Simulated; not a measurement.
Consider the following.

GaN:
```cif
data_Ga4N4
_chemical_formula_sum 'Ga4 N4'
_space_group_name_H-M_alt 'Fm-3m'
_space_group_IT_number 225
_space_group_name_Hall '-F 4 2 3'
_cell_length_a 4.21729
_cell_length_b 4.21729
_cell_length_c 4.21729
_cell_angle_alpha 90.000
_cell_angle_beta 90.000
_cell_angle_gamma 90.000
loop_
_atom_site_label
_atom_site_type_symbol
_atom_site_symmetry_multiplicity
_atom_site_Wyckoff_symbol
_atom_site_fract_x
_atom_site_fract_y
_atom_site_fract_z
_atom_site_occupancy
Ga1 Ga 4 a 0.00000 0.00000 0.00000 1
N1 N 4 b 0.50000 0.50000 0.50000 1
```
(The calculation used a cell of 2 atoms; values per cell refer to that cell.)

This is the r²SCAN-relaxed structure.

Q: All from r²SCAN in a plane-wave PAW code, unless another level is named. Estimate the Bader charges.

A: Ga +1.77, N -1.77 e.

Q: Next, the static dielectric constant ε0 (ions relaxed, cell fixed)?

A: 51.9.

Q: Predict the Born charges (a third of the trace).

A: Ga +3.55, N -3.55 e.

Q: Predict the electronic dielectric constant ε∞ (DFPT).

A: 7.28.

This is a known high-pressure phase of the composition, computed here at zero pressure and temperature. The cell was relaxed with r²SCAN under the symmetry of its start; phonons on a q-mesh show no instability. Spin–orbit coupling is left out wherever it is not named.

Potentials: the earlier of the program's two PAW sets. The files were generated under PBE; for other functionals the program regenerates the frozen cores, and for LDA and PBEsol the local potential too.
